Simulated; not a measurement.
The relaxed structure here is a generated cell of Si: the first start was made by placing the elements on the sites of a structure type, and the end was not matched to a known phase here, so it may be hypothetical. Known forms of Si include space group No. 227.

The end point of a relaxation of Si. Space group Pm-3m (No. 221), AFLOW prototype A_cP1_221_a (A_h). Method: r2SCAN (plane waves to 500 eV, PAW, scalar-relativistic).

Space group Pm-3m (No. 221); a = b = c = 2.528 Å, α = β = γ = 90.00°

| atom | site | symmetry | x | y | z |
|---|---|---|---|---|---|
| Si | 1b | m-3m | 0.5000 | 0.5000 | 0.5000 |

For Si, the volume per atom is 16.15 Å³, the band gap comes out as zero (metallic) and the density of states at the Fermi level comes out as about 0.50 states/eV/atom (0.05 eV Fermi–Dirac broadening, 18×18×18 k-mesh). The shortest distances is Si–Si 2.53 Å and the k-mesh is 18×18×18.

No spin polarisation in the result.

The run could not lose the symmetry of its start, so the end can be a saddle point.
